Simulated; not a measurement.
A scan (energy over volume and axial ratio; atoms clamped) gave these values. All values below come from PBE (plane waves to 420 eV, PAW, scalar-relativistic).

| Item | Result |
|---|---|
| Shear modulus C′ = (C11 − C12)/2 (fit, atoms clamped) | 12 GPa |

**Question.** Of these crystals, all scanned alike, which one is it?
A. Mg₂Sn (antifluorite type, space group Fm-3m)
B. CsHgCl₃ (cubic perovskite)
C. C (diamond)
D. SnTe (rock salt)

**Answer.** B, CsHgCl₃ (cubic perovskite). The others have, for the shear modulus C′ = (C11 − C12)/2: Mg2Sn 22 GPa, SnTe 56 GPa, C 463 GPa

All were relaxed with their symmetry unable to fall. At this level the bands of Mg2Sn touch or barely overlap; measurements give the solid a gap. Spin-orbit coupling is left out. With partly filled bands, the response to shear is sensitive to the k mesh, so small differences along c/a are uncertain.

(Under strain, the slope of the energy per volume gives the stress and its curvature an elastic modulus.)
